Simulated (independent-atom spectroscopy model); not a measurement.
Line intensities are computed for a thin foil, without absorption or detector efficiency. Only a fixed set of main lines is modelled (Kα, Kβ; from Sc Lℓ, Lη, Lα, Lβ1-4,6,15, Lγ1-3; from Gd Mα and Mβ, which are rough), and Siegbahn partners within 80 eV are merged at their weighted mean. Lines under 0.5 % are left out. Conditions: 120 keV beam, spectrum up to 20 keV.

Question: Which composition gives this spectrum?

```
energy (keV)  relative intensity
       0.395                 6.5
       0.401                 2.3
       0.452                15.8
       0.458                 5.9
       0.529                 2.2
       2.307               100.0
       2.464                 6.2
       4.509                67.3
       4.932                 8.7
```

In this model the signal per atom, relative to the largest, is 1.00 for the peak at 4.509, 0.929 for the peak at 2.307.

A. TiS₃
B. TiS
C. Ti₂S₅
D. Ti₅S₈

Answer: D. Assignments: 0.395 Ti Lℓ, 0.401 Ti Lη, 0.452 Ti Lα1,2, 0.458 Ti Lβ1, 0.529 Ti Lβ3,4, 2.307 S Kα1,2, 2.464 S Kβ1,3, 4.509 Ti Kα1,2, 4.932 Ti Kβ1,3. Intensity over signal per atom gives Ti 67.3/1.00 ≈ 67, S 100.0/0.929 ≈ 110, in the ratio 5 : 8.
